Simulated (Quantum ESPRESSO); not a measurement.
Kohn-Sham bands of Sr$_{2}$TiO$_{4}$ (I4/mmm)

```
Sr2TiO4
1.0
    0.00000    -3.89624     0.00000
    3.89624     0.00000     0.00000
   -1.94812     1.94812     6.29719
Sr Ti O
2 1 4
Cartesian
 -1.94812   1.94812   1.83059
  1.94812  -1.94812  -1.83059
  0.00000   0.00000   0.00000
  0.00000   0.00000  -1.99016
  0.00000   0.00000   1.99016
  0.00000  -1.94812   0.00000
  1.94812   0.00000   0.00000
```

Cell from Materials Project (mp-5532), symmetrised, no further relaxation. COD (Crystallography Open Database) has an entry of this formula and space group (matched by these alone). Level: PBEsol, spinors with spin-orbit coupling; pw.x of Quantum ESPRESSO at 68 Ry with PseudoDojo potentials, 4×4×4 k-points, Wannier90. Density: 8×8×8 mesh, cold smearing 0.01 Ry.

Problem. List the Kohn-Sham levels between −8 and 5.0 eV relative to the valence-band maximum at the high-symmetry points, as a band run of pw.x on that density gives them (levels within 2 meV counted together).

Solution. 
| point | k (reciprocal lattice) | levels (eV) |
|---|---|---|
| Γ | 0.000 0.000 0.000 | -2.85 (×2), -2.81 (×2), -2.65 (×2), -2.50 (×2), -1.78 (×2), -1.27 (×2), -1.22 (×2), -0.96 (×2), -0.93 (×2), -0.23 (×2), -0.18 (×2), -0.15 (×2), 2.00 (×2), 2.87 (×2), 2.89 (×2), 4.46 (×2), 4.62 (×2) |
| X | -0.500 0.500 0.000 | -4.59 (×2), -4.25 (×2), -4.18 (×2), -3.13 (×2), -3.03 (×2), -2.22 (×2), -1.14 (×2), -0.98 (×2), -0.74 (×2), -0.68 (×2), -0.21 (×2), 0.00 (×2), 4.20 (×2), 4.39 (×2), 4.56 (×2) |
| P | -0.500 0.500 0.250 | -4.58 (×2), -4.23 (×2), -4.18 (×2), -3.11 (×2), -3.05 (×2), -2.29 (×2), -1.05 (×2), -1.02 (×2), -0.93 (×2), -0.25 (×2), -0.24 (×2), -0.21 (×2), 4.26 (×2), 4.27 (×2), 4.57 (×2) |
| N | 0.000 0.500 0.000 | -4.38 (×2), -3.79 (×2), -2.77 (×2), -2.43 (×2), -2.35 (×2), -2.27 (×2), -1.92 (×2), -1.77 (×2), -1.56 (×2), -0.66 (×2), -0.49 (×2), -0.30 (×2), 3.21 (×2), 3.95 (×2), 4.08 (×2) |
| M | 0.000 0.000 0.500 | -2.82 (×2), -2.78 (×2), -2.36 (×2), -2.25 (×2), -1.74 (×2), -1.20 (×2), -1.17 (×2), -1.16 (×2), -1.13 (×2), -0.95 (×2), -0.30 (×2), -0.25 (×2), 2.01 (×2), 3.23 (×2), 3.26 (×2), 4.33 (×2), 4.65 (×2) |
| S | 0.000 0.452 0.274 | -4.33 (×2), -3.76 (×2), -2.77 (×2), -2.58 (×2), -2.26 (×2), -2.19 (×2), -1.82 (×2), -1.76 (×2), -1.59 (×2), -0.66 (×2), -0.61 (×2), -0.26 (×2), 3.23 (×2), 3.91 (×2), 4.08 (×2) |
| S_0 | 0.000 0.548 -0.274 | -4.33 (×2), -3.76 (×2), -2.77 (×2), -2.58 (×2), -2.26 (×2), -2.19 (×2), -1.82 (×2), -1.76 (×2), -1.59 (×2), -0.66 (×2), -0.61 (×2), -0.26 (×2), 3.23 (×2), 3.91 (×2), 4.08 (×2) |
| R | -0.452 0.548 -0.048 | -4.53 (×2), -4.21 (×2), -4.14 (×2), -3.12 (×2), -3.04 (×2), -2.22 (×2), -1.14 (×2), -1.06 (×2), -0.73 (×2), -0.68 (×2), -0.25 (×2), -0.01 (×2), 4.16 (×2), 4.36 (×2), 4.51 (×2) |
| G | -0.452 0.452 0.500 | -4.53 (×2), -4.21 (×2), -4.14 (×2), -3.12 (×2), -3.04 (×2), -2.22 (×2), -1.14 (×2), -1.06 (×2), -0.73 (×2), -0.68 (×2), -0.25 (×2), -0.01 (×2), 4.16 (×2), 4.36 (×2), 4.51 (×2) |
